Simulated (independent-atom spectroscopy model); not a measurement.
## X-ray reflectivity of Ta / Si

Calculated: specular X-ray reflectivity by Parratt recursion with Névot-Croce roughness and Henke factors; no beam divergence or background; θ is the grazing angle of incidence, not 2θ. Photon energy 8047.8 eV; layers from the top.

```
layer  density (g/cm³)  thickness (nm)  roughness of its top (nm)
   Ta            14.78            11.3                       0.73
   Si             2.33       substrate                       0.63
```

(θ (°), log₁₀ R): (0.100, -0.02), (0.150, -0.02), (0.200, -0.03), (0.250, -0.05), (0.300, -0.06), (0.350, -0.09), (0.400, -0.12), (0.450, -0.20), (0.500, -0.37), (0.550, -0.79), (0.600, -1.75), (0.650, -1.87), (0.700, -1.50), (0.750, -1.52), (0.800, -1.76), (0.850, -2.24), (0.900, -3.27), (0.950, -3.12), (1.000, -2.59), (1.050, -2.46), (1.100, -2.55), (1.150, -2.80), (1.200, -3.30), (1.250, -4.46), (1.300, -4.15), (1.350, -3.54), (1.400, -3.38), (1.450, -3.42), (1.500, -3.62), (1.550, -4.02), (1.600, -4.83), (1.650, -5.75), (1.700, -4.60), (1.750, -4.32), (1.800, -4.28), (1.850, -4.41), (1.900, -4.70), (1.950, -5.23), (2.000, -6.37), (2.050, -5.85), (2.100, -5.36), (2.150, -5.22), (2.200, -5.26), (2.250, -5.45), (2.300, -5.81), (2.350, -6.42), (2.400, -7.01), (2.450, -6.51), (2.500, -6.25), (2.550, -6.21), (2.600, -6.32), (2.650, -6.56), (2.700, -6.95), (2.750, -7.49), (2.800, -7.64), (2.850, -7.38), (2.900, -7.26), (2.950, -7.29), (3.000, -7.44), (3.050, -7.71)

The reflectivity stays below one half from 0.5° on. Away from its ends the grid shows 7 minima deeper than 0.02 in log₁₀ R, and log₁₀ R is -7.7 at 3.05°.
